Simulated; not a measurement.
Bi:
```
Bi
1.0
    2.24652     1.29703     3.83263
   -2.24652     1.29703     3.83263
    0.00000    -2.59405     3.83263
Bi
2
Direct
  0.23717   0.23717   0.23717
  0.76283   0.76283   0.76283
```

Relaxed with LDA. Special points in fractions of this cell's reciprocal vectors: Γ (0.000, 0.000, 0.000); T (0.500, 0.500, 0.500); H2 (0.757, 0.243, 0.500); H0 (0.500, -0.243, 0.243); L (0.500, 0.000, 0.000); S0 (0.372, -0.372, 0.000); S2 (0.628, 0.000, 0.372); F (0.500, 0.000, 0.500).

### Question
List the band energies nearest the Fermi level at these points for the unnamed program at the LDA level (PAW).

### Answer
In eV from the Fermi level; about four levels below and three above (degenerate sets whole), none deeper than 8.9 eV; points with the same levels are listed once.

```json
[
 {"k": "Γ", "below": "-7.39 -1.55 -1.31 -1.31", "above": "2.79 3.09 3.09"},
 {"k": "T", "below": "-0.84 -0.56 -0.56", "above": "0.47 0.47 0.56"},
 {"k": "H2", "below": "-4.33 -4.27 -0.28", "above": "0.65 5.17 5.18"},
 {"k": "L", "below": "-1.14 -1.04 -0.29 -0.25", "above": "0.36 0.75 7.82"},
 {"k": "S0", "below": "-4.65 -2.63 -2.61", "above": "3.18 3.24 4.65"},
 {"k": "F", "below": "-5.01 -3.22 -3.11", "above": "2.44 5.15 5.47"}
]
```

Space group R-3m (A7 (α-As type)). Symmetry was held in the LDA relaxation. The Fermi level of a semimetal is unsure by some 0.05 eV on such meshes. Scalar-relativistic: spin–orbit coupling is off unless named, which matters more the heavier the elements.

Potentials: the later of the program's two PAW sets.
